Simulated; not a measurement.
Li (fcc (Cu type), Fm-3m) at seven volumes, the unnamed program at the PBE level (PAW), scaled uniformly. One row is withheld.

```tsv
V (Å³/atom)	P (GPa)
18.387	1.52
18.993	0.94
19.599	?
20.205	-0.01
20.811	-0.39
21.417	-0.74
22.023	-1.04
```

Problem. Fit the shown pressures and predict the withheld one.

Solution. P = (3/2)B₀(x^(7/2) − x^(5/2))[1 + (3/4)(B′ − 4)(x − 1)] with x = (V₀/V)^(2/3). Least squares on the six rows gives V₀ = 20.195 Å³/atom, B₀ = 13.9 GPa, B′ = 3.34. At V = 19.599, x = 1.0202 and P = 0.44 GPa. The run itself gave 0.44 GPa.

The cell is a constructed one: a structure type filled with these elements; the Crystallography Open Database files this formula in space group No. 225, but the cells were not matched. It is not the phase usual at ambient conditions (space group No. 229). Symmetry was held in the PBE relaxation; phonons on a q-mesh show no instability.

Potentials: the later of the program's two PAW sets.
